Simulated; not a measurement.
Li2Se:
```
CELL_PARAMETERS angstrom
      0.00000     2.92446     2.92446
      2.92446     0.00000     2.92446
      2.92446     2.92446     0.00000
ATOMIC_POSITIONS crystal
  Li 0.25000 0.25000 0.25000
  Li 0.75000 0.75000 0.75000
  Se 0.00000 0.00000 0.00000
```

Relaxed with LDA. Special points in fractions of this cell's reciprocal vectors: Γ (0.000, 0.000, 0.000); X (0.500, 0.000, 0.500); U (0.625, 0.250, 0.625); K (0.375, 0.375, 0.750); L (0.500, 0.500, 0.500); W (0.500, 0.250, 0.750).

Task: List the band energies nearest the valence-band maximum at these points for the unnamed program at the LDA level (PAW).

Result: In eV from the valence-band maximum; about four levels below and three above (degenerate sets whole), none deeper than 8.9 eV; points with the same levels are listed once.

```tsv
k	below	above
Γ	0.00 0.00 0.00	3.53 5.51 5.51 5.51
X	-2.47 -1.63 -1.63	2.74 6.32 10.64 10.64
U	-2.35 -2.25 -1.34	3.99 7.46 8.65
L	-3.21 -0.60 -0.60	5.29 5.87 5.87
W	-2.09 -2.09 -2.02	5.14 6.42 8.26 8.26
```

Space group Fm-3m (anti-fluorite). Symmetry was held in the LDA relaxation. Spin–orbit coupling is left out wherever it is not named.

Potentials: the later of the program's two PAW sets.
